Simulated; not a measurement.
## ThGe (Fm-3m), phonons: input and output

Method: PBEsol, all-electron LAPW, scalar-relativistic.

The cell is the relaxed one with its volume scaled by 1.03.

Launched as:

```sh
dft run input.yaml --threads 1 --pin off --max-ram 3072MiB --backend cpu --events-out ev --progress --plain --runs-dir out
```

Input file:

```yaml
crystal:
  lattice:
    - [0.0, 3.05293263973, 3.05293263973]
    - [3.05293263973, 0.0, 3.05293263973]
    - [3.05293263973, 3.05293263973, 0.0]
  atoms:
    - { symbol: Th, position: [0.5, 0.5, 0.5] }
    - { symbol: Ge, position: [0.0, 0.0, 0.0] }
kpoints:
  mp_grid: { grid: [10, 10, 10] }
scf:
  occupations: { method: fermi_dirac, width: 0.1 }
hamiltonian:
  xc: pbesol
  pseudopotentials: { kind: all_electron, lapw: { basis_error: 0.001 } }
phonons:
  qmesh: [2, 2, 2]
  qpath:
    path:
      - [0.0, 0.0, 0.0]
      - [0.5, 0.0, 0.5]
      - [0.625, 0.25, 0.625]
      - [0.375, 0.375, 0.75]
      - [0.0, 0.0, 0.0]
      - [0.5, 0.5, 0.5]
      - [0.5, 0.25, 0.75]
      - [0.5, 0.0, 0.5]
    npoints: 6
  temperatures: { t_min: 0, t_max: 1000, t_step: 100 }
```

Output:

```
Warning: RAYON_NUM_THREADS=1 ignored (pool sized by the plan → 1); use --threads N
LAPW: plane waves up to 7.220 Å⁻¹, error target 1.0e-3 eV per atom; small_component_spin mean_spin; Ge in spheres of 1.464 Å, 22 of its electrons in bands, Dirac shells []; Th in spheres of 1.497 Å, 30 of its electrons in bands, ...
Engine: dft, aarch64-unknown-linux-gnu
Pseudopotentials: kind: all_electron
Pseudopotential: Th, LAPW, valence charge 30, lapw/all_electron/scalar/gaussian/Th, Koelling and Harmon's equation, gaussian nucleus
Pseudopotential: Ge, LAPW, valence charge 22, lapw/all_electron/scalar/gaussian/Ge, Koelling and Harmon's equation, gaussian nucleus
Functional definition: PBEsol
  exchange = pbesol_x
  correlation = pbesol_c
Crystal: 4 atoms, lattice volume = 113.818 Å³
Basis set: ecut = 198.6311304292736 eV, 699 PW (Γ), FFT grids on a1, a2, −a1+a2+a3, exchange–correlation at level 2
Bands: 64, of which v1, the nominal top of the filled ones, is band 52 counted from 1 (51 counted from 0)
Symmetry: 32 space group operations
k-points: 63 of 500
Non-local potential: Th, projectors of the file, none
Non-local potential: Ge, projectors of the file, none
Initial density: superposition of atomic densities (chi_scale 0.1, normalization cell, long waves kept (reshape's long-wave potential 0.00 eV rms))
Initial wavefunctions: plane waves of lowest kinetic energy (no species holds an atomic orbital)
Functional: x = pbesol(κ = 0.804, μ = 0.12345679012345678), c = pbesol(β = 0.046)
iter 1 solved again at ethr=1.24e-3 eV; its pass at ethr=1.00e-1 eV (dr2=1.29e0 eV) is discarded
SCF iter   1: F=—  HF=-1552403.529084 eV  |F-HF|=—  |Δ(HF+E_count)|=         —  Δρ=2.30e-2  dr2=1.29e0  ethr=1.24e-3  ⟨swp⟩=2.0  Hψ=26001  notcnv=0
preconditioner: auto → Kerker (q_TF=auto, 2.688 Å⁻¹)  [metal: Δε(μ)=0.073 eV  Ē_g=17.190 eV  σ=0.100 eV  W_gap=0.18  n_scr=36 (ndim 8)  ℏωp=24.1 eV  f_vac=0.000  D(μ)=1.35/eV (n_scr^D=6)]
SCF iter   2: F=—  HF=-1552403.389328 eV  |F-HF|=—  |Δ(HF+E_count)|=   1.40e-1  Δρ=1.70e-2  dr2=7.55e-1  ethr=1.24e-3  ⟨swp⟩=2.0  Hψ=11963  notcnv=0
iter 3 solved again at ethr=2.31e-5 eV; its pass at ethr=7.26e-4 eV (dr2=2.40e-2 eV) is discarded
SCF iter   3: F=—  HF=-1552403.296411 eV  |F-HF|=—  |Δ(HF+E_count)|=   9.29e-2  Δρ=3.32e-3  dr2=2.37e-2  ethr=2.31e-5  ⟨swp⟩=2.0  Hψ=20410  notcnv=0
SCF iter   4: F=—  HF=-1552403.252042 eV  |F-HF|=—  |Δ(HF+E_count)|=   4.44e-2  Δρ=4.19e-3  dr2=5.33e-2  ethr=2.28e-5  ⟨swp⟩=3.0  Hψ=12095  notcnv=0
SCF iter   5: F=—  HF=-1552403.244694 eV  |F-HF|=—  |Δ(HF+E_count)|=         —  Δρ=1.58e-3  dr2=7.88e-3  ethr=2.28e-5  ⟨swp⟩=2.0  Hψ=11885  notcnv=0
the basis was enlarged: its passes take 372.5 KiB over the memory plan, 1 of 1 planned eigensolver slots
SCF iter   6: F=—  HF=-1552403.242581 eV  |F-HF|=—  |Δ(HF+E_count)|=   2.11e-3  Δρ=4.83e-4  dr2=4.18e-4  ethr=7.58e-6  ⟨swp⟩=2.2  Hψ=11990  notcnv=0
SCF iter   7: F=—  HF=-1552403.242571 eV  |F-HF|=—  |Δ(HF+E_count)|=   1.03e-5  Δρ=1.86e-4  dr2=5.46e-5  ethr=4.02e-7  ⟨swp⟩=2.0  Hψ=11981  notcnv=0
SCF iter   8: F=—  HF=-1552403.242566 eV  |F-HF|=—  |Δ(HF+E_count)|=   4.56e-6  Δρ=5.20e-5  dr2=7.08e-6  ethr=5.25e-8  ⟨swp⟩=2.2  Hψ=11996  notcnv=0
[... 65 lines left out ...]
SCF 5 converged in 9 iterations: F = -1552403.242293 eV  dr2 = 2.67e-10
iter 1 solved again at ethr=1.06e-7 eV; its pass at ethr=1.00e-1 eV (dr2=1.10e-4 eV) is discarded
SCF iter   1: F=—  HF=-1552403.242275 eV  |F-HF|=—  |Δ(HF+E_count)|=         —  Δρ=2.20e-4  dr2=1.04e-4  ethr=1.06e-7  ⟨swp⟩=4.6  Hψ=74374  notcnv=0
SCF iter   2: F=—  HF=-1552403.242256 eV  |F-HF|=—  |Δ(HF+E_count)|=   1.85e-5  Δρ=1.41e-4  dr2=4.41e-5  ethr=1.00e-7  ⟨swp⟩=2.0  Hψ=26806  notcnv=0
SCF iter   3: F=—  HF=-1552403.242248 eV  |F-HF|=—  |Δ(HF+E_count)|=   8.41e-6  Δρ=4.37e-5  dr2=5.01e-6  ethr=4.24e-8  ⟨swp⟩=2.0  Hψ=26806  notcnv=0
iter 4 solved again at ethr=3.74e-10 eV; its pass at ethr=4.81e-9 eV (dr2=3.89e-7 eV) is discarded
SCF iter   4: F=—  HF=-1552403.242247 eV  |F-HF|=—  |Δ(HF+E_count)|=   5.69e-7  Δρ=9.13e-6  dr2=3.87e-7  ethr=3.74e-10  ⟨swp⟩=2.0  Hψ=45162  notcnv=0
SCF iter   5: F=—  HF=-1552403.242247 eV  |F-HF|=—  |Δ(HF+E_count)|=   1.86e-7  Δρ=5.04e-6  dr2=6.03e-8  ethr=3.72e-10  ⟨swp⟩=2.0  Hψ=26810  notcnv=0
SCF iter   6: F=—  HF=-1552403.242247 eV  |F-HF|=—  |Δ(HF+E_count)|=   6.75e-9  Δρ=2.29e-6  dr2=2.78e-8  ethr=5.80e-11  ⟨swp⟩=2.0  Hψ=26806  notcnv=0
SCF iter   7: F=—  HF=-1552403.242247 eV  |F-HF|=—  |Δ(HF+E_count)|=   5.59e-9  Δρ=1.01e-6  dr2=5.20e-9  ethr=2.67e-11  ⟨swp⟩=2.0  Hψ=26808  notcnv=0
SCF iter   8: F=-1552403.242247 eV  HF=-1552403.242247 eV  |F-HF|=2.33e-10  |Δ(HF+E_count)|=   3.96e-9  Δρ=5.04e-7  dr2=8.76e-10  ethr=1.11e-11 (applied; sched 5.00e-12)  ⟨swp⟩=2.0  Hψ=26806  notcnv=0
SCF 6 converged in 8 iterations: F = -1552403.242247 eV  dr2 = 8.76e-10
SCF converged after 12 iterations
Free energy (F): -1552403.242561 eV
Harris-Foulkes:  -1552403.242561 eV  (|F-HF|=4.66e-10)
Internal energy: -1552403.187620 eV  (E = F + TS)
E sigma→0 (E₀):  -1552403.215091 eV
Entropy (-TS):   -0.054941 eV (-13.735 meV/atom)
Fermi energy:    15.157614 eV
--- Per-component energies (eV) ---
  E_band       = -6246.174684
  E_kinetic    = 1833685.387134
  E_xc         = -28772.239577
  E_electrostatic = -3357316.335177  (all electrons and nuclei)
  E_smearing   = -0.054941  (= −TS)
  E_closure    = 0.000000  (closes the sum)
  Σ components = -1552403.242561   (vs F -1552403.242561, Δ=0.00e0)
  Basis errors (estimates in eV, not in F): energy 4.4e-4 per atom: plane waves 4.1e-4 (2.3e-4 summed), levels above the bands 1.8e-13, relativity 1.3e-8, radial functions 2.6e-5, core shells 7.7e-7; eigenvalues (radial functions ...
--- Forces (eV/Å), atoms counted from 1 ---
  atom   1  Th     0.00000000    -0.00000000    -0.00000000
  atom   2  Ge     0.00000000    -0.00000000    -0.00000000
  atom   3  Th    -0.00000000    -0.00000000     0.00000000
  atom   4  Ge     0.00000000     0.00000000    -0.00000000
  max |Σ_I F_I| component: 6.41e-30 eV/Å
--- Phonons: 4 displaced members + 2 references (amplitude of the first 0.01 Å, Σ member SCF iterations 33) ---
  ASR residual: 3.799e-4 → 0.000e0 eV/Å²; symmetrization residual: 4.582e-4 eV/Å²
  largest component of a force at the reference: 1.6e-29 eV/Å
  ASR residual per site (eV/Å²): 3.90e-5 3.80e-4
  Γ frequencies (cm⁻¹): 0.00 0.00 0.00 146.40 146.40 146.40
--- Phonons (by wavevector): 3 wavevectors in 2 supercells ---
  supercell 1 (2 cells, vectors [1, 0, 0], [0, 1, -1], [0, 0, 2] in multiples of the cell's): 2 displaced members by 0.01 Å; free energy -1552403.242561 eV; taken off its force constants: by the sum rule 3.8e-4, by the ...
  symmetry images taken by strict's conditions (phonons.symmetry_images: auto; settled by no image being taken that strict refuses)
  supercell 2 (2 cells, vectors [1, 0, 0], [0, 1, 0], [0, 0, 2] in multiples of the cell's): 2 displaced members by 0.01 Å; free energy -1552403.242561 eV; taken off its force constants: by the sum rule 2.7e-4, by the ...
  symmetry images taken by strict's conditions (phonons.symmetry_images: auto; settled by no image being taken that strict refuses)
  q = [0.0000, 0.0000, 0.0000] (star 1, supercell 1; hermiticity 0.00e0, symmetrization 7.52e-5): -0.00 -0.00 -0.00 146.40 146.40 146.40
  q = [0.0000, 0.0000, -0.5000] (star 4, supercell 2; hermiticity 8.50e-17, symmetrization 5.65e-16): 85.67 85.67 119.10 145.38 145.38 171.08
  q = [0.0000, -0.5000, -0.5000] (star 3, supercell 1; hermiticity 1.60e-16, symmetrization 5.95e-16): 64.87 64.87 78.98 149.43 149.43 157.27
  joined force constants: q→R imaginary residual 2.89e-17
  density of states and harmonic sums: on the 18×18×18 q-mesh, interpolated from the force constants of a 2×2×2 supercell (no non-analytic term)
  largest difference from the sums on the solved wave vectors: F 8.48e-2 eV, S 1.17e-4 and C_V 3.23e-5 eV/K
```

The run converged.

### Zone-centre phonons

Harmonic phonons of a crystal by Kohn-Sham DFT at the given cell, standard atomic masses, acoustic sum rule imposed; negative wavenumbers are unstable modes; optical zone-centre levels upwards with Mulliken labels, activity, and the element with most of the kinetic energy.

| Item | Value |
| --- | --- |
| Point group | m-3m |

```csv
number,phonon wavenumber (cm⁻¹),label,infrared,raman,lead element
1,146.4,T1u,yes,no,Ge
```

Phonons on the q mesh:

One row a degenerate set, branches counted upwards.

```json
{
 "Unstable phonons": "no"
}
```

```
point  q a (r.l.u.)  q b (r.l.u.)  q c (r.l.u.)  branch  phonon wavenumber (cm⁻¹)  degeneracy
Gamma             0             0             0       4                     146.4           3
    L           0.5             0             0       1                      85.7           2
    L           0.5             0             0       3                     119.1           1
    L           0.5             0             0       4                     145.4           2
    L           0.5             0             0       6                     171.1           1
    X           0.5           0.5             0       1                      64.9           2
    X           0.5           0.5             0       3                        79           1
    X           0.5           0.5             0       4                     149.4           2
    X           0.5           0.5             0       6                     157.3           1
```

Harmonic thermodynamics:

Sums over wave vectors interpolated from the q mesh.

| Property | Result |
| --- | --- |
| Zero point energy | 21.6 meV/atom |

```csv
temperature (K),phonon heat capacity (k_B/atom),phonon entropy (k_B/atom),phonon free energy (meV/atom)
100,2.36,2.001,14.86
200,2.816,3.823,-10.91
300,2.916,4.988,-49.18
400,2.952,5.832,-95.97
500,2.969,6.493,-149.2
600,2.978,7.035,-207.5
700,2.984,7.495,-270.2
800,2.988,7.893,-336.5
900,2.99,8.245,-406.1
1000,2.992,8.561,-478.5
```

Known limits: responses of metals move with mesh and smearing; no spin-orbit coupling on heavy atoms; cell scaled away from its relaxed volume; activity by symmetry alone, a metal screens infrared modes; coarse q mesh.

Cost: 27 min on 1 thread of Arm Neoverse V1, with other jobs on the host, peak memory 1.2 GiB.
